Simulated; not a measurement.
An input:

Input:
```yaml
crystal:
  lattice:
    - [0.0, 2.0338957727, 2.0338957727]
    - [2.0338957727, 0.0, 2.0338957727]
    - [2.0338957727, 2.0338957727, 0.0]
  atoms:
    - { symbol: Li, position: [0.0, 0.0, 0.0] }
    - { symbol: F, position: [0.5, 0.5, 0.5] }
kpoints:
  mp_grid: { grid: [12, 12, 12] }
  band_path:
    path:
      - [[0.0, 0.0, 0.0], [0.5, 0.0, 0.5], [0.625, 0.25, 0.625]]  # Γ-X-U
      - [[0.375, 0.375, 0.75], [0.0, 0.0, 0.0], [0.5, 0.5, 0.5], [0.5, 0.25, 0.75], [0.5, 0.0, 0.5]]  # K-Γ-L-W-X
      - [VBM, CBM]
    npoints: 18
basis: { xc_grid: 2 }
hamiltonian:
  xc: pbe
  pseudopotentials: { paw: { folder: ./paw }, kind: paw }
scf:
  n_extra_bands: 8
  convergence: { dr2_threshold: 0.0000000001 }
  occupations: { method: fixed }
checkpoint: { write: static.run }
output:
  forces: true
  stress: true
  eigenvalues: true
  cutoff_correction: 700 eV
  dos:
    e_range: [-15.0, 12.0]
    de: 0.05
    nscf_kmesh: { grid: [18, 18, 18] }
    projected: { site_lists: { cell: [F, Li] } }
```

How many symmetry operations and irreducible k-points will the run report?

48 operations, 72 of 1728 k-points.

With a cutoff of 420 eV, how many plane waves at Γ?

331.

It took very roughly 3 core-seconds on shared server cores.

Space group Fm-3m (rock salt). The cell was relaxed with PBE under the symmetry of its start.

Potentials: the earlier of the program's two PAW sets.

The program is a plane-wave DFT code.
